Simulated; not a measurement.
## Computed properties of Mn3GaN

Mn$_{3}$GaN:
```yaml
crystal:
  lattice:
    - [3.72251, 0.00000, 0.00000]
    - [0.00000, 3.72251, 0.00000]
    - [0.00000, 0.00000, 3.72251]
  atoms:
    - { symbol: Ga, position: [0.00000, 0.00000, 0.00000] }
    - { symbol: Mn, position: [0.00000, 0.50000, 0.50000] }
    - { symbol: Mn, position: [0.50000, 0.00000, 0.50000] }
    - { symbol: Mn, position: [0.50000, 0.50000, 0.00000] }
    - { symbol: N, position: [0.50000, 0.50000, 0.50000] }
```
The run is spin-polarised; directions of the spins, atom by atom: 0 ↑ ↑ ↑ 0.

Space group Pm-3m (No. 221), anti-perovskite; conventional cell a = b = c = 3.7225 Å, α = β = γ = 90.00°.

Method: DFT-PBEsol with PAW potentials. Geometry: relaxed at this level of theory. Other levels are named where they apply.

**Cell and energy**

```yaml
volume_per_atom: 10.32 Å³
density: 8.00 g/cm³
Formation energy from the elements (no fitted shifts): -35 kJ/mol of atoms
```

**Electronic structure**

```yaml
electronic_character: metallic (no gap)
Density of states at the Fermi level: 0.71 states/eV per atom (mean over ±0.08 eV)
```

**Magnetism**

```yaml
magnetic_order: ferromagnetic
net_moment: 0.57 μB per atom
```

**Mechanics**

```yaml
Bulk modulus (Birch–Murnaghan fit): 2600 kbar
Pressure derivative B′: 4.6
```

**Charges**

```yaml
bader_charges: Ga +0.02, Mn +0.48, N -1.47 e
```

The workflow started from an entry of the Crystallography Open Database (COD). Whether it is the stable phase at ambient conditions was not checked. Symmetry was held in the PBEsol relaxation; its stability against distortions is not shown here. Spin order of the final state: ferromagnetic, chosen from 4 collinear starts compared on coarse meshes (ties went to the first, and starts can fall back to one state), not a proven ground state. No Hubbard U is applied. Point labels and valley counts follow the cell and symmetry of the run, lower than the named group. The references are the lowest solids computed at this level, not always the standard phases (solids in place of the gases). Spin–orbit coupling is left out wherever it is not named.

Potentials: the later of the program's two PAW sets.
